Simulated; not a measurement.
hypothetical Cu (diamond)

```
CELL_PARAMETERS angstrom
      0.00000     2.61538     2.61538
      2.61538     0.00000     2.61538
      2.61538     2.61538     0.00000
ATOMIC_POSITIONS crystal
  Cu 0.25000 0.25000 0.25000
  Cu 0.00000 0.00000 0.00000
```

E(V) scan at fixed shape, V₀ the volume above. Symmetry pins the atoms to their sites.

Method: PBEsol (plane waves to 420 eV, PAW, scalar-relativistic). k mesh 15×15×15 (Γ-centred), Fermi-Dirac smearing 0.05 eV. E stands for the smeared free energy. Compression counts positive. Cu is run without spin polarisation. Cu was placed on the diamond prototype; in this space group it isn't among the measured cells at hand, so it is a hypothetical phase, unless it forms under other conditions; the measured ambient cells at hand have space group No. 225. Cu was relaxed with its symmetry unable to fall. ΔE is measured from the relaxed starting cell. The last digit holds for this mesh only.

```json
[
 {"V (Å³/atom)": "15.027", "ΔE (meV/atom)": "137.4"},
 {"V (Å³/atom)": "15.504", "ΔE (meV/atom)": "89.8"},
 {"V (Å³/atom)": "15.981", "ΔE (meV/atom)": "54.2"},
 {"V (Å³/atom)": "16.459", "ΔE (meV/atom)": "28.8"},
 {"V (Å³/atom)": "16.936", "ΔE (meV/atom)": "12.1"},
 {"V (Å³/atom)": "17.413", "ΔE (meV/atom)": "2.9"},
 {"V (Å³/atom)": "17.890", "ΔE (meV/atom)": "0.0"},
 {"V (Å³/atom)": "18.367", "ΔE (meV/atom)": "2.5"},
 {"V (Å³/atom)": "18.844", "ΔE (meV/atom)": "withheld"},
 {"V (Å³/atom)": "19.321", "ΔE (meV/atom)": "20.8"},
 {"V (Å³/atom)": "19.798", "ΔE (meV/atom)": "35.2"},
 {"V (Å³/atom)": "20.275", "ΔE (meV/atom)": "52.4"},
 {"V (Å³/atom)": "20.752", "ΔE (meV/atom)": "72.1"}
]
```

**Question.** Fit a third-order Birch-Murnaghan form (E₀, V₀, B₀, B₀′ free) to the given rows and predict ΔE at V = 18.844.

**Answer.** Least squares on the 12 given rows: ΔE = E₀ + (9V₀B₀/16)·y²·[2 + (B₀′ − 4)y], y = (V₀/V)^(2/3) − 1, with V₀ = 17.894 Å³/atom, B₀ = 67.83 GPa (160.2 GPa = 1 eV/Å³; the term in eV is multiplied by 1000), B₀′ = 4.94, E₀ = 0.03 meV/atom; root-mean-square residual 0.04 meV/atom. At 18.844 the fit gives 9.7 meV/atom; the calculation gives 9.7 meV/atom, the same to the digits shown. For the pressure the fit gives -3.1 GPa against the computed -3.1 GPa.

(A scan under strain: stresses follow from slopes of the energy per volume, elastic moduli from its curvatures.)
